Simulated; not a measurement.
## Gate insulators at fixed equivalent oxide thickness

A comparison from first-principles data. At a fixed gate capacitance, leakage is set by how thick the film may be and how fast states decay in it.

The reference row is sapphire. Target: an equivalent oxide thickness (EOT) of 1.2 nm, defined with 3.9 for SiO2. Assumed for all rows: a barrier of 0.5 times the gap and a tunnelling mass of 0.3 mₑ.

Data:

Computed with a plane-wave PAW program. gap: HSE06, on its own or a semilocal cell; ε₀, ε∞: LDA, linear response, mean over directions (which differ by under 30 %). Cells of the HSE06 gaps: its own cell for sapphire; the r²SCAN cell for polar orthorhombic HfO2, 4H-BN, 6H-AlN, β-Si3N4.

Working rules: thickness t = EOT × ε₀/3.9; decay constant k = 5.123 nm⁻¹ × √(m φ/eV); attenuation 2kt/ln 10 = 0.8686 k t decades.

| crystal | E_g (eV) | ε₀ (static) | ε∞ | thickness (nm) | decay constant (1/nm) | attenuation (decades) |
|---|---|---|---|---|---|---|
| sapphire (α-Al2O3), reference | 8.16 | 10.0 | 3.23 | 3.077 | 5.668 | 15.1 |
| polar orthorhombic HfO2 (Pca2₁) | 6.08 | 21.2 | 5.15 | 6.523 | 4.892 | 27.7 |
| 4H-BN | 6.91 | 6.71 | 4.59 | 2.065 | 5.216 | 9.36 |
| 6H-AlN | 5.07 | 8.42 | 4.53 | 2.591 | 4.468 | 10.1 |
| β-Si3N4 | 5.77 | 8.15 | 4.26 | 2.508 | 4.766 | 10.4 |

Started from generated or typed cells, with no claim that the phase is known: 4H-BN; 6H-AlN. Runs started from generated or typed cells of the structure named: sapphire (for some of its values); polar orthorhombic HfO2 (for some of its values); β-Si3N4 (for some of its values). Over 15 meV/atom above the lowest phase of their formula at hand: polar orthorhombic HfO2 (21 meV/atom, r²SCAN), 4H-BN (68 meV/atom against a layered phase, r²SCAN without a dispersion term, so the order of the two is uncertain), 6H-AlN (17 meV/atom, r²SCAN). Spin–orbit coupling is left out unless named; in separate runs it moves the gap by polar orthorhombic HfO2 −0.05 eV (r²SCAN).

Worked example:

The steps for β-Si3N4:

1. t = 1.2 × 8.15/3.9 = 2.508 nm
2. k = 5.123 × √(0.3 × 0.5 × 5.77) = 4.766 1/nm
3. attenuation: 0.8686 × 4.766 × 2.508 = 10.4 decades

For sapphire, step by step:

1. t = 1.2 × 10.0/3.9 = 3.077 nm
2. k = 5.123 × √(0.3 × 0.5 × 8.16) = 5.668 1/nm
3. attenuation: 0.8686 × 5.668 × 3.077 = 15.1 decades

Result:

Ranking by attenuation, highest first: polar orthorhombic HfO2 (27.7 ± 3.6), sapphire (15.1 ± 2.0), β-Si3N4 (10.4 ± 1.3) ≈ 6H-AlN (10.1 ± 1.3) ≈ 4H-BN (9.36 ± 1.2). The ± follows from allowances picked for this note (gap 10 %, ε₀ 12 %), carried to first order and added in quadrature; ≈ joins neighbours closer than their two ± added in quadrature. On this figure 1 of 4 candidates do clearly better than the reference.

Wanted are high ε₀ and high gap; no other row betters these on both counts: sapphire (10.0, 8.16); polar orthorhombic HfO2 (21.2, 6.08). The reference is on the front.

Caveats:

Real barriers are band offsets to the channel, which are not computed here, and gate films are mostly amorphous or polycrystalline. Soft polar modes that raise ε₀ also scatter channel carriers. HSE06 gaps come from coarse meshes and special points. Where several phases of a formula are at hand, those over 0.1 eV/atom above the lowest were not drawn (by r²SCAN where it compared them, else by the largest value; a layered or molecular lowest phase counts only with a dispersion term); other phases could lie lower still. Crystals of Pb, Bi, Tl or Hg, those whose gap spin–orbit coupling moves by over 0.3 eV, and those of Te, I or Sb with no such test at hand were not drawn. Rows were sampled with a lean to familiar crystals, related or not, whatever their agreement with measurement; tables with many equal figures were not kept. Limits of the draw: gap over 3.5 eV, ε₀ under 150; for ε, a gap over 0.5 eV at its level, values under 300, no layered crystals; no unfamiliar magnets, and cubic perovskites only if shown or known to be stable. As a rule kept out of such tables: 4f compounds, open-shell compounds run without a Hubbard term, cells found unstable in the tests at hand, cells close to a higher symmetry, and runs set to a pressure or over 12 % in volume from the crystal's fullest run.
